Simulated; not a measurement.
Total density of states per atom from DFT-r²SCAN with PAW potentials, in 0.25 eV bins, energy from the valence-band maximum:

(E (eV), states/eV/atom): (-7.85, 0.00); (-7.60, 0.00); (-7.35, 0.00); (-7.10, 1.59); (-6.85, 4.13); (-6.60, 0.13); (-6.35, 0.58); (-6.10, 0.41); (-5.85, 0.21); (-5.60, 0.59); (-5.35, 0.29); (-5.10, 0.09); (-4.85, 0.15); (-4.60, 0.20); (-4.35, 0.27); (-4.10, 0.32); (-3.85, 0.18); (-3.60, 0.36); (-3.35, 0.67); (-3.10, 0.85); (-2.85, 0.63); (-2.60, 0.89); (-2.35, 0.74); (-2.10, 0.91); (-1.85, 0.89); (-1.60, 0.86); (-1.35, 0.85); (-1.10, 0.52); (-0.85, 0.66); (-0.60, 0.88); (-0.35, 0.45); (-0.10, 0.13); (0.15, 0.00); (0.40, 0.00); (0.65, 0.00); (0.90, 0.00); (1.15, 0.00); (1.40, 0.00); (1.65, 0.07); (1.90, 0.35); (2.15, 0.74); (2.40, 0.77); (2.65, 0.35); (2.90, 0.41); (3.15, 0.51); (3.40, 0.58); (3.65, 0.34); (3.90, 0.54); (4.15, 0.54); (4.40, 0.66); (4.65, 1.08); (4.90, 0.84); (5.15, 0.61); (5.40, 0.76); (5.65, 0.73); (5.90, 0.65); (6.15, 0.72)

Task: Which of these materials gives this?
A) TaAsO5, Pnma (Pearson symbol oP28)
B) Ti5Te4, I4/m (Ti on 2a, Ti on 8h, Te on 8h)
C) ZnGa2Te4, I-4 (Zn on 2a, Ga on 2b, Ga on 2d, Te on 8g)
D) B2O3, P3_121 (B on 6c, O on 6c, O on 3a)

Result: C, ZnGa2Te4, I-4 (Zn on 2a, Ga on 2b, Ga on 2d, Te on 8g). Top 1 eV of the valence band: Te 5p 89 %, Ga 4p 5 %. Bottom 1 eV of the conduction band: Te 5p 46 %, Ga 4s 30 %, Ga 4p 9 %, outside the projected shells 8 %. Projections are on Löwdin-orthogonalised atomic valence shells; empty p or d shells of many metals are not among them.

The first step of the workflow began from a Materials Project structure, measured or hypothetical; the Crystallography Open Database copy checked does not list it. Its standing as an ambient phase is unchecked. Symmetry was held in the r²SCAN relaxation; whether a distortion lowers the energy is not shown. Scalar-relativistic: spin–orbit coupling is off unless named, which matters more the heavier the elements.

Potentials: the earlier of the program's two PAW sets.
